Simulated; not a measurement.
Input:

Input:
```yaml
crystal:
  lattice:
    - [2.82234, 0.0, 0.0]
    - [0.0, 2.82234, 0.0]
    - [0.0, 0.0, 3.91157]
  atoms:
    - { symbol: Ta, position: [0.0, 0.0, 0.0] }
    - { symbol: Al, position: [0.5, 0.5, 0.5] }
kpoints:
  mp_grid: { grid: [12, 12, 9] }
basis: { xc_grid: 2 }
hamiltonian:
  xc: pbe
  pseudopotentials: { kind: paw }
scf:
  occupations: { method: gaussian, width: 0.1 }
relax:
  f_tol: 0.02
  max_steps: 150
  cell: {}
output: { eigenvalues: true }
```

Output (shortened):

```
Pseudopotential: Ta, paw, valence charge 13
Pseudopotential: Al, paw, valence charge 3
Functional definition: PBE
Crystal: 2 atoms, lattice volume = 31.158 Å³
Basis set: ecut = 420 eV, 625 PW (Γ), exchange–correlation on 40×40×54 points (8 copies of the dense FFT grid, shifted against one another)
Bands: 12, of which v1, the nominal top of the filled ones, is band 8 counted from 1 (7 counted from 0)
Symmetry: 16 space group operations
Space group: P4/mmm (ITA 123), of the structure as read, at distance tolerance 3.1e-5 Å
k-points: 140 of 1296
SCF 1 converged in 6 iterations: F = -10470.077642 eV  dr2 = 1.75e-9
relax step   1: F+E_penalty+E_count = -10470.07764221 eV  Δ(F+E_penalty+E_count) = +0.000e0 eV  max|allowed force component| = 0.0 eV/Å  Δτ_max = 0.0000 Å  P = +13.351 GPa  Ω = 31.158 Å³  (6 SCF iters, dr2 threshold 1.00e-7 eV, accepted)
Crystal: 2 atoms, lattice volume = 34.439 Å³
Basis set: ecut = 420 eV, 673 PW (Γ), exchange–correlation on 40×40×54 points (8 copies of the dense FFT grid, shifted against one another)
SCF 2 converged in 6 iterations: F = -10470.174425 eV  dr2 = 2.06e-10
relax step   2: F+E_penalty+E_count = -10470.17442490 eV  Δ(F+E_penalty+E_count) = -9.678e-2 eV  max|allowed force component| = 0.0 eV/Å  Δτ_max = 0.0000 Å  P = -3.976 GPa  Ω = 34.439 Å³  energy of the carried Pulay correction = -1.370e-3 eV  (6 SCF iters, …
Crystal: 2 atoms, lattice volume = 33.696 Å³
the search or the solves at the SCF's close seem to have found levels that the self-consistency loop had missed (the run counts 1) …
SCF 3 converged in 6 iterations: F = -10470.199446 eV  dr2 = 2.85e-11
relax step   3: F+E_penalty+E_count = -10470.19944629 eV  Δ(F+E_penalty+E_count) = -2.502e-2 eV  max|allowed force component| = 0.0 eV/Å  Δτ_max = 0.0000 Å  P = -0.529 GPa  Ω = 33.696 Å³  energy of the carried Pulay correction = -1.070e-3 eV  (6 SCF iters, …
Crystal: 2 atoms, lattice volume = 33.475 Å³
Basis set: ecut = 420 eV, 675 PW (Γ), exchange–correlation on 40×40×54 points (8 copies of the dense FFT grid, shifted against one another)
SCF 4 converged in 6 iterations: F = -10470.201817 eV  dr2 = 1.86e-11
relax step   4: F+E_penalty+E_count = -10470.20181737 eV  Δ(F+E_penalty+E_count) = -2.371e-3 eV  max|allowed force component| = 0.0 eV/Å  Δτ_max = 0.0000 Å  P = +0.775 GPa  Ω = 33.475 Å³  energy of the carried Pulay correction = -9.786e-4 eV  (6 SCF iters, …
Crystal: 2 atoms, lattice volume = 33.609 Å³
SCF 5 converged in 6 iterations: F = -10470.203159 eV  dr2 = 2.75e-12
relax step   5: F+E_penalty+E_count = -10470.20315905 eV  Δ(F+E_penalty+E_count) = -1.342e-3 eV  max|allowed force component| = 0.0 eV/Å  Δτ_max = 0.0000 Å  P = +0.030 GPa  Ω = 33.609 Å³  energy of the carried Pulay correction = -1.034e-3 eV  (6 SCF iters, …
Crystal: 2 atoms, lattice volume = 33.613 Å³
SCF 6 converged in 7 iterations: F = -10470.203164 eV  dr2 = 3.56e-16
relax step   6: F+E_penalty+E_count = -10470.20316370 eV  Δ(F+E_penalty+E_count) = -4.648e-6 eV  max|allowed force component| = 0.0 eV/Å  Δτ_max = 0.0000 Å  P = +0.014 GPa  Ω = 33.613 Å³  energy of the carried Pulay correction = -1.036e-3 eV  (7 SCF iters, …
Crystal: 2 atoms, lattice volume = 33.613 Å³
Basis set: ecut = 420 eV, 675 PW (Γ), exchange–correlation on 40×40×60 points (8 copies of the dense FFT grid, shifted against one another)
SCF 7 converged in 6 iterations: F = -10470.205223 eV  dr2 = 1.57e-13
relax step   7: F+E_penalty+E_count = -10470.20522260 eV  Δ(F+E_penalty+E_count) = -2.059e-3 eV  max|allowed force component| = 0.0 eV/Å  Δτ_max = 0.0000 Å  P = +0.090 GPa  Ω = 33.613 Å³  stress off target by 1.71e-1 GPa  SCF on the basis re-selected at this …
Crystal: 2 atoms, lattice volume = 33.633 Å³
SCF 8 converged in 6 iterations: F = -10470.205228 eV  dr2 = 2.99e-14
relax step   8: F+E_penalty+E_count = -10470.20522752 eV  Δ(F+E_penalty+E_count) = -4.918e-6 eV  max|allowed force component| = 0.0 eV/Å  Δτ_max = 0.0000 Å  P = +0.006 GPa  Ω = 33.633 Å³  energy of the carried Pulay correction = -8.491e-6 eV  (6 SCF iters, …
Crystal: 2 atoms, lattice volume = 33.633 Å³
SCF 9 converged in 8 iterations: F = -10470.205239 eV  dr2 = 2.19e-15
relax step   9: F+E_penalty+E_count = -10470.20523856 eV  Δ(F+E_penalty+E_count) = -1.105e-5 eV  max|allowed force component| = 0.0 eV/Å  Δτ_max = 0.0000 Å  P = +0.006 GPa  Ω = 33.633 Å³  stress off target by 8.21e-3 GPa  SCF on the basis re-selected at this …
SCF converged after 8 iterations
Stability not checked: this state was not tested for a lower state beside it, because too few of the mixer's solves of this state at the end of the SCF gave a …
Free energy (F): -10470.205239 eV
Harris-Foulkes:  -10470.205239 eV  (|F-HF|=5.46e-12)
Internal energy: -10470.200824 eV  (E = F + TS)
E sigma→0 (E₀):  -10470.203031 eV
Entropy (-TS):   -0.004415 eV (-2.207 meV/atom)
Fermi energy:    14.205159 eV
--- Per-component energies (eV) ---
  E_band       = -141.844381
  E_kinetic    = 389.520497
  E_local      = -858.915256  (includes V_loc(G=0)·N_el)
  E_nonlocal   = 25.148675
  E_hartree    = 326.363278
  E_xc         = -258.571715
  E_vxc        = -233.520533  (∫ρ·V_xc dr)
  E_paw        = -8864.179413  (= ΣΔE_a)
  E_vpaw       = -116.804470  (= ΣTr[D̂ρ^β])
  E_aug_tail   = 0.000150  (compensation charges beyond the density's cutoff)
  E_ewald      = -1229.567040
  E_smearing   = -0.004415  (= −TS)
  E_closure    =  0.000000  (closes the sum)
  Σ components = -10470.205239   (vs F -10470.205239, Δ=0.00e0)
--- Forces (eV/Å), atoms counted from 1 ---
  atom   1  Ta     0.00000000     0.00000000     0.00000000
  atom   2  Al     0.00000000     0.00000000     0.00000000
  max |Σ_I F_I| component: 0.0 eV/Å
--- Stress (GPa, compression-positive) ---
        0.005164       0.000000       0.000000
        0.000000       0.005164       0.000000
        0.000000       0.000000       0.008213
  P = ⅓ Tr σ = 0.0062 GPa (0.062 kbar)
--- Band table (eV; the first three rows and the last of 140) ---
  k-point 0: bands = ["-53.6290", "-20.3031", "-19.6839", "-19.6839", "4.1179", "10.4034", "11.6189", "13.2095", "16.9415", "16.9415", "19.3488", "21.1121"]
  k-point 1: bands = ["-53.6289", "-20.3055", "-19.6838", "-19.6838", "4.2529", "10.0985", "11.6369", "13.2768", "16.8449", "16.8449", "19.3525", "21.3690"]
  k-point 2: bands = ["-53.6289", "-20.3117", "-19.6836", "-19.6836", "4.6489", "9.3179", "11.6832", "13.4421", "16.6255", "16.6255", "19.3621", "21.8807"]
  k-point 139: bands = ["-53.5136", "-20.4558", "-20.4558", "-20.1093", "9.7766", "10.7676", "10.7676", "15.1354", "15.7050", "17.2807", "18.1644", "18.1644"]
--- Relaxed structure (7 steps of the walk, 7 accepted, 2 SCFs on fresh bases) ---
  F+E_penalty+E_count = -10470.20523856 eV   max|allowed force component| = 0.0 eV/Å   (the final SCF, on the basis selected at the relaxed cell)
  cell:  # Å, volume = 33.6333 Å³
    - [2.828794343980202, 0.0, 0.0]
    - [0.0, 2.8287943439802015, 0.0]
    - [0.0, 0.0, 4.203067279978586]
  atoms:
    - { symbol: Ta, position: [0.0, 0.0, 0.0] }
    - { symbol: Al, position: [0.5, 0.5, 0.5000000000000001] }
```

Cost: very roughly 30 core-seconds on shared cores.

The start of the workflow was typed in or built on a structure type; neither database checked (COD, Materials Project) lists it. Its standing as an ambient phase is unchecked. Symmetry was held in the PBE relaxation; its stability against distortions is not shown here. The run is not spin-polarised. Spin–orbit coupling is left out wherever it is not named.

Potentials: the later of the program's two PAW sets.

The program is a plane-wave DFT code.
